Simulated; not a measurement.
**Ac2Si in the antifluorite structure**

Computed with an electronic-structure code (plane waves, PAW, 600 eV cutoff): PBEsol, scalar-relativistic, no spin polarisation, Γ-centred 8×8×8 mesh, 0.05 eV Gaussian smearing; PAW files: the program's generated set soft_2.

```
Ac Si
1.0
     0.00000    3.71527    3.71527
     3.71527    0.00000    3.71527
     3.71527    3.71527    0.00000
Ac Si
2 1
Direct
  0.25000 0.25000 0.25000
  0.75000 0.75000 0.75000
  0.00000 0.00000 0.00000
```

This is a trial structure made by placing the elements on a prototype's sites, so it needn't be the stable form.

The cell is relaxed to zero pressure at this level.

Path: Γ–X–U | K–Γ–L–W–X, with Γ = (0.000, 0.000, 0.000), X = (0.500, 0.000, 0.500), U = (0.625, 0.250, 0.625), K = (0.375, 0.375, 0.750), L = (0.500, 0.500, 0.500), W = (0.500, 0.250, 0.750) in reciprocal vectors of the calculation's cell.

Task: Is it a metal or an insulator, and if it has a gap, where are the band edges on this path?

Result: A metal: bands cross the Fermi level.

Bands as a text map, energy in eV from the Fermi level (dashes), each leg drawn with the same width:
```
  4.86 |     ****************     ****   *********   ***
  4.57 |***********     ** ********** *  *****  ********
  4.29 |  *  * ************ **    *    ****  ***********
  4.00 |   *  *    *****   **      *  *    **********   
  3.71 |*** * *  **** ************ *             *****  
  3.43 | *   * ** *     **** *      *      ***      * **
  3.14 |  *  ** ** ******* **    **  *    * ******* *** 
  2.86 |   ** ********    *  *     ***    **      ******
  2.57 |   **** ****       *      *      * ***   *  *** 
  2.29 |     *    ******  * *       * ***  * **** ***   
  2.00 |    *        **** **       * ******      ***    
  1.71 |                **           *   *    ***       
  1.43 |    *            *            ********          
  1.14 |   *            ** *       **    *****          
  0.86 |             **** * *        *************      
  0.57 |  *  *      ****          *  *  *         *     
  0.29 |         ***       * *      *    *         ***  
  0.00 |-*-*******---------------*--------*--*******-***
 -0.29 |* * ** **         *** ***  *       **       ****
 -0.57 |  **  ************  **    *                   **
 -0.86 |**       * *****      ****                  **  
 -1.14 |     *    **    *                         ***   
 -1.43 |    *       **** **            ************     
 -1.71 |                ****         **  **      *      
 -2.00 |   *             *  *       * ***********       
 -2.29 |  *             *  **     ** *          *       
 -2.57 |**            **  *  ***** **            *      
 -2.86 | **         **     ***   **               **    
        Γ      X      UK       Γ       L       W       X
```

Scalar-relativistic only: spin–orbit splittings of the heavy atoms' levels are missing.

Cost: the PBEsol single point behind this (3 atoms in its input) took 17 s of wall time on 4 threads (processor not recorded). Launch command: `dft run input.yaml --threads 4 --pin off --max-ram 4096MiB --backend cpu --events-out ev --progress --plain --runs-dir out`. The program was a development build.
